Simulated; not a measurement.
Data:

AlN (rock salt, Fm-3m), a = 4.030 Å, b = 4.030 Å, c = 4.030 Å, α = 90.00°, β = 90.00°, γ = 90.00°; the cell used has 2 atoms.

This is the HSE06-relaxed structure.

### Question
All from plane-wave PAW HSE06, unless another level is named. Give the band gap.

### Answer
6.14 eV (indirect).

### Question
Give the smallest direct gap on the standard path.

### Answer
7.35 eV.

### Question
And the conduction-band minimum?

### Answer
at X (3 equivalent valleys).

### Question
Predict the valence-band maximum.

### Answer
at Γ.

This is a known high-pressure phase of the composition, computed here at zero pressure and temperature. The HSE06 relaxation kept the symmetry of its start; its stability against distortions is not shown here. The hybrid was solved on a coarse mesh, the path and, where they were found, the r²SCAN edge points; its band edges are the extreme levels among these.

Potentials: the later of the program's two PAW sets.
